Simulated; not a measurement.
### Question
Hg₃S₂F₂ in space group I2_13 (No. 199; Hg on 12b, S on 8a, F on 8a) is relaxed with LDA (plane waves, PAW). What lattice parameters of the conventional cell result?

### Answer
a = 7.974 Å.

### Question
Give the free coordinates with the occupied sites.

### Answer
In one choice of origin and axes:

```
atom  site  symmetry       x       y       z
----  ----  --------  ------  ------  ------
Hg     12b       2..  0.0000  0.2500  0.3305
S       8a       .3.  0.2925  0.2925  0.2925
F       8a       .3.  0.0344  0.0344  0.0344
```

### Question
Is it a metal or does it have a gap at this level?

### Answer
A gap of 1.96 eV, indirect.

The workflow started from a Materials Project entry (that database holds measured and hypothetical structures alike); the Crystallography Open Database files this formula in space group No. 199, but the cells were not matched. Whether it is the stable phase at ambient conditions was not checked. The cell was relaxed with LDA under the symmetry of its start; whether a distortion lowers the energy is not shown. Scalar-relativistic: spin–orbit coupling is off unless named, which matters more the heavier the elements.

Potentials: the later of the program's two PAW sets.
